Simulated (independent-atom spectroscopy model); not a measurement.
Model calculation of the angle-resolved photoelectron peak ratio of a uniform film on a substrate, with effective attenuation lengths from TPP-2M inelastic mean free paths (nominal band gaps) corrected for elastic scattering by the single-scattering albedo, Dirac-Hartree-Slater cross sections, magic-angle geometry in the dipole approximation. Angles are from the surface normal. Film Al (2.64 g/cm³) on MgO (3.58 g/cm³), photon energy 1253.6 eV, peaks Al 2s (film) and O 1s (substrate).

Attenuation lengths: 2.37 nm for the film peak in the film, 1.61 nm for the substrate peak in the film and 1.59 nm in the substrate.

Task: The model is R = R∞·[1 − exp(−d/(L_f cos θ))]/exp(−d/(L_s cos θ)), with L_f and L_s the lengths of the film and substrate peaks in the film, and R∞ = 0.3948 the ratio of the two bulk signals. How thick is the film?

```
emission angle (°)  film/substrate ratio
                 0                  2.67
                10                  2.78
                20                  3.15
                30                  3.96
                40                  5.73
                45                  7.44
                50                  10.4
                55                  16.0
```

Result: d = 3.5 nm. At normal emission 1 − exp(−d/L_f) = 0.771 and exp(−d/L_s) = 0.114, which gives R ≈ 2.67.
